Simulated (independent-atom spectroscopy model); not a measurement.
Calculated for a thin film: kinematic factor at the mean atomic weight, Rutherford cross section in the laboratory frame with L'Ecuyer screening, area = atoms × cross section. Energy loss, isotope splitting and nuclear resonances are left out, resolution is ideal, and atoms about as light as the ion give no peak. Conditions: 2 MeV ⁴He ions, scattering angle 170°.

Question: Every element of the compound shows at least one peak. Which elements are present, and in what ratio?

```
energy (keV)  relative intensity
        1131                11.6
        1527               100.0
        1672                23.2
```

In this model the signal per atom, relative to the largest, is 0.125 for the peak at 1131, 0.478 for the peak at 1527, 1.00 for the peak at 1672.

Answer: YCo₉Si₄. Assignments: 1131 Si, 1527 Co, 1672 Y. Intensity over signal per atom gives Si 11.6/0.125 ≈ 93, Co 100.0/0.478 ≈ 210, Y 23.2/1.00 ≈ 23, in the ratio 4 : 9 : 1.
